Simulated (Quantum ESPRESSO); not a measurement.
Field gradients of SiO2 from PBE PAW (JTH datasets; density from pw.x of a modified build of Quantum ESPRESSO, gradients reconstructed from it by a script). The input of pw.x:

```
&CONTROL
  calculation = 'scf'
  prefix = 'x'
  pseudo_dir = './pseudo'
  outdir = './out'
  tprnfor = .true.
/
&SYSTEM
  ibrav = 0
  nat = 9
  ntyp = 2
  ecutwfc = 45
  ecutrho = 180
  occupations = 'fixed'
  nbnd = 28
/
&ELECTRONS
  conv_thr = 1e-11
/
ATOMIC_SPECIES
Si 28.085 Si.GGA_PBE-JTH.UPF
O 15.999 O.GGA_PBE-JTH.UPF
CELL_PARAMETERS angstrom
    5.061090211813     0.000000000000     0.000000000000
   -2.530545105906     4.383032694275     0.000000000000
    0.000000000000     0.000000000000     5.540500000000
ATOMIC_POSITIONS crystal
Si     0.000000000000     0.500000000000     0.666667000000
Si     0.500000000000    -0.000000000000     0.000000333333
Si     0.500000000000     0.500000000000     0.333333666667
O      0.786806949710     0.573613899421     0.500000333333
O      0.213193050290     0.786806949710     0.833333666667
O      0.426386100579     0.213193050290     0.166667000000
O      0.213193050290     0.426386100579     0.500000333333
O      0.786806949710     0.213193050290     0.833333666667
O      0.573613899421     0.786806949710     0.166667000000
K_POINTS automatic
5 5 4 0 0 0
```
The cell was made here from a computed Materials Project entry: O4 and its equivalents moved by 0.04 Å along (0.00, -1.00, 0.00), space group kept. The parent is SiO2 in P6₂22; whether this form has been observed was not checked. Stability against distortions was not tested.

Vzz is the sum of three terms, each taken along its main axis: the smooth valence density, the ions (nucleus and frozen core) with the augmentation charges of all other spheres, and the all-electron minus smooth density in the atom's own sphere. The split hangs on the datasets.  Cores are frozen. Against all-electron runs on small test molecules, this scheme's |Vzz| missed by −6 % on Si, −2 to +6 % on O.

| site | smooth valence density | ions and other spheres | own sphere | Vzz (a.u.) |
|---|---|---|---|---|
| Si (atoms 1, 2, 3) | 0.096 | -0.077 | ? | ? |
| O (atoms 4, 5, 6, 7, 8, 9) | -0.447 | 0.706 | ? | ? |

### Question
Fill in the missing entries.

### Answer

- Si (atoms 1, 2, 3), own sphere: 0.119
- Si (atoms 1, 2, 3), Vzz (a.u.): 0.137
- O (atoms 4, 5, 6, 7, 8, 9), own sphere: 0.711
- O (atoms 4, 5, 6, 7, 8, 9), Vzz (a.u.): 0.970
